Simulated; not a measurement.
**AcSb, relaxed from a CuPt-type start to space group Fm-3m (read at 0.02 Å)**

Computed with an electronic-structure code (plane waves, PAW, 600 eV cutoff): PBEsol, scalar-relativistic, no spin polarisation, Γ-centred 8×8×8 mesh, 0.05 eV Gaussian smearing; PAW files: the program's generated set soft_2.

```
CELL_PARAMETERS angstrom
2.36656 1.36633 3.87129
-2.36656 1.36633 3.87129
0.00000 -2.73267 3.87129
ATOMIC_POSITIONS crystal
Ac 0.50000 0.50000 0.50000
Sb 0.00000 0.00000 0.00000
```

The cell came from substitution into a structure type; whether the compound takes it is for experiment to say.

The cell is relaxed to zero pressure at this level.

Path: Γ–T–H2 | H0–L–Γ–S0 | S2–F–Γ, with Γ = (0.000, 0.000, 0.000), T = (0.500, 0.500, 0.500), H2 = (0.750, 0.250, 0.500), H0 = (0.500, -0.250, 0.250), L = (0.500, 0.000, 0.000), S0 = (0.375, -0.375, 0.000), S2 = (0.625, 0.000, 0.375), F = (0.500, 0.000, 0.500) in reciprocal vectors of the calculation's cell.

Bands as a text map, energy in eV from the Fermi level (dashes), each leg drawn with the same width:
```
  2.86 |*    * ** *          **** *  **** * *             *** *
  2.57 | *  * *  ***       **         * *** **              ** 
  2.29 |*    *     ********      * *   *   *                * *
  2.00 |   *                      * *    **                    
  1.71 | ****                      ***  ***   *              * 
  1.43 |**                            ***                    **
  1.14 |                                       **           *  
  0.86 |                                         **            
  0.57 |                                           *       *   
  0.29 |*                             ***           **    *   *
  0.00 |-*---------------------------**-**------------****--**-
 -0.29 | **                          *   *          ******** * 
 -0.57 |                            **    *       ** *         
 -0.86 |  **                       *     ***   ***  *          
 -1.14 |    *      ********       * *      *************       
 -1.43 |     ******        *******          **    *     *   *  
 -1.71 |   *          **                  *    ***             
 -2.00 |             *  **         *                     ***   
 -2.29 |    *       *     *                *  *                
 -2.57 |           *       *      *         **                 
 -2.86 |     *    *         *                                  
 -3.14 |      * **           *   *                             
 -3.43 |       *              ***                              
 -3.71 |                                                       
 -4.00 |                                                       
 -4.29 |                                                       
 -4.57 |                                                       
 -4.86 |                                                       
        Γ      T      HH       L       Γ       SS      F      Γ
```

By these bands, is it a metal or an insulator, and if it has a gap, where are the band edges on this path?

A metal: bands cross the Fermi level.

Formal charges Ac³⁺, Sb³⁻ balance and leave closed shells on every ion, yet the run finds no gap: the anions' valence bands overlap the cations' empty bands by 0.4 eV on the mesh. Semilocal functionals make gaps too small, by up to about 1 eV in such compounds, so the real crystal may have a narrow gap or be a semimetal.

For elements this heavy, spin–orbit coupling would shift levels and gaps; it isn't included here.

Time and hardware: the PBEsol single point behind this (2 atoms in its input) needed 28 s on 4 threads (processor not recorded). The program was a development build.
